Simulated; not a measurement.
**Is this Ti2Te3Pt stable against decomposition?**

Level of theory: DFT PBE, scalar-relativistic, plane waves, PAW. All cells share a 420 eV cutoff and Γ-centred k meshes spaced at most about 0.3 Å⁻¹ (about 0.25 or finer for metals, 2π included). No spin polarisation.

Formation energies are uncorrected and refer to the elements' standard structures at the same level.

These are static total energies at zero pressure. Weakly bound directions are ill-defined at this level, which has no dispersion term (TiTe2 P-3m1). Spin–orbit coupling, which can matter for Pt and Te, is left out. The reference form of Te is held partly by dispersion forces, which this level lacks.

The competitors are the elements and 16 reference phases of this chemical system (from databases or known types, among them Te2Pt, Te3Pt2, Te4Pt3, TePt, Ti2Te3, Ti3Pt, Ti3Pt5, Ti3Te), relaxed at the same level; other known phases may be missing.

The candidate was reached from: Hf2CuSb3 type (P-4m2).

```yaml
crystal:
  lattice:
    - [3.89964, 0.00000, 0.00000]
    - [0.00000, 3.89964, 0.00000]
    - [0.00000, 0.00000, 8.25370]
  atoms:
    - { symbol: Ti, position: [0.00000, 0.50000, 0.73996] }
    - { symbol: Ti, position: [0.50000, 0.00000, 0.26004] }
    - { symbol: Te, position: [0.50000, 0.50000, 0.00000] }
    - { symbol: Te, position: [0.00000, 0.50000, 0.37791] }
    - { symbol: Te, position: [0.50000, 0.00000, 0.62209] }
    - { symbol: Pt, position: [0.00000, 0.00000, 0.00000] }
```

Q: Into what would it decompose?

A: Its formation energy is -0.573 eV/atom. The lowest competing mixture at this composition is this:

```
 phase      space group             source  share of atoms  ΔE_f (eV/atom)
 TiPt3  P-3m1 (No. 164)                COD          0.0833          -0.859
Ti3Pt5    Ibam (No. 72)                COD          0.1667          -0.946
 TiTe2  P-3m1 (No. 164)  Materials Project          0.7500          -0.702
```

The mixture lies at -0.756 eV/atom, and the candidate lies 183 meV/atom above it. The candidate matches no cell in the subsets of the Crystallography Open Database and the Materials Project at hand. It is metastable at best. Whether it is a true minimum wasn't tested by phonons.
